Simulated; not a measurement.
Space group P4₂/mnm (No. 136); a = b = 5.5654 Å, c = 3.2926 Å, α = β = γ = 90.00°

| atom | site | symmetry | x | y | z |
|---|---|---|---|---|---|
| Mg | 4g | m.2m | 0.1790 | 0.1790 | 0.5000 |
| O | 4f | m.2m | 0.3167 | 0.3167 | 0.0000 |

Task: How many optical modes are there at Γ, of which symmetry, and which show in IR and Raman spectra?

Result: Point group 4/mmm, 8 atoms in the primitive cell, 24 modes. Γ = 2A1g + 2A2g + 2B1g + 2B2g + 2Eg + 2A2u + 2B1u + 4Eu. Acoustic: A2u + Eu. IR active: A2u + 3Eu. Raman active: 2A1g + 2B1g + 2B2g + 2Eg. Silent: 2A2g + 2B1u. (Labels as in phonopy's character tables, standard setting.)

Task: Which tensor components does the point group allow?

Result: 
- Point group: 4/mmm
- Centre of inversion: yes
- Chiral (Sohncke) group: no
- Spontaneous polarisation: forbidden
- Dielectric tensor: 2 independent; non-zero ε11, ε22, ε33
- Piezoelectric tensor: all zero
- Elastic tensor: 6 independent; non-zero C11, C12, C13, C22, C23, C33, C44, C55, C66

(Cartesian frame: a along x, b in the xy plane; Voigt indices.)

Relaxed structure: PBE, not spin-polarised, no dispersion term. This is a model phase: the elements were set into a structure type, and it need not exist. Analysis: spglib and pymatgen, 0.01 Å.
